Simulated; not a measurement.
An input:

Input:
```yaml
crystal:
  lattice:
    - [0.0, 4.4163629548, -2.5041198483]
    - [0.0, 4.4163629548, 2.5041198483]
    - [8.3318099787, 0.0, 0.0]
  atoms:
    - { symbol: Si, position: [0.33985471, 0.3308098398, 0.9373565496] }
    - { symbol: Si, position: [0.6691901602, 0.66014529, 0.0626434504] }
    - { symbol: Si, position: [0.33985471, 0.3308098398, 0.5626434504] }
    - { symbol: Si, position: [0.6691901602, 0.66014529, 0.4373565496] }
    - { symbol: O, position: [0.6019362977, 0.3980637023, 0.0] }
    - { symbol: O, position: [0.6019362977, 0.3980637023, 0.5] }
    - { symbol: O, position: [0.4640457815, 0.9687122372, 0.541623979] }
    - { symbol: O, position: [0.0312877628, 0.5359542185, 0.458376021] }
    - { symbol: O, position: [0.4640457815, 0.9687122372, 0.958376021] }
    - { symbol: O, position: [0.0312877628, 0.5359542185, 0.041623979] }
    - { symbol: O, position: [0.5783917708, 0.7369811952, 0.25] }
    - { symbol: O, position: [0.2630188048, 0.4216082292, 0.75] }
kpoints:
  mp_grid: { grid: [7, 7, 4] }
  band_path:
    path:
      - [[0.0, 0.0, 0.0], [0.5, 0.5, 0.0], [0.3303749495, 0.6696250505, 0.0]]  # Γ-Y-F_0
      - [[-0.3303749495, 0.3303749495, 0.0], [0.0, 0.0, 0.0], [0.0, 0.0, 0.5], [-0.3303749495, 0.3303749495, 0.5]]  # Δ_0-Γ-Z-B_0
      - [[0.3303749495, 0.6696250505, 0.5], [0.5, 0.5, 0.5], [0.5, 0.5, 0.0]]  # G_0-T-Y
      - [[0.0, 0.0, 0.0], [0.0, 0.5, 0.0], [0.0, 0.5, 0.5], [0.0, 0.0, 0.5], [0.5, 0.5, 0.5]]  # Γ-S-R-Z-T
      - [VBM, CBM]
    npoints: 10
basis: { xc_grid: 2 }
hamiltonian:
  xc: pbesol
  pseudopotentials: { kind: paw }
scf:
  n_extra_bands: 24
  convergence: { dr2_threshold: 0.0000000001 }
  occupations: { method: fixed }
checkpoint: { write: static.run }
output:
  forces: true
  stress: true
  eigenvalues: true
  cutoff_correction: 700 eV
  dos:
    e_range: [-15.0, 12.0]
    de: 0.05
    nscf_kmesh: { grid: [10, 10, 5] }
    projected: { site_lists: { cell: [O, Si] } }
```

Task: How many symmetry operations and irreducible k-points will the run report?

Result: 4 operations, 48 of 196 k-points.

Task: With a cutoff of 420 eV, how many plane waves at Γ?

Result: 3621.

It took roughly 5 core-minutes on shared server cores.

Space group Ama2. The workflow started from a Materials Project entry (that database holds measured and hypothetical structures alike); the Crystallography Open Database copy checked does not list it. It is not the phase usual at ambient conditions (space group No. 92, 152, 154). The PBEsol relaxation kept the symmetry of its start; its stability against distortions is not shown here.

Potentials: the later of the program's two PAW sets.

The program is a plane-wave DFT code.
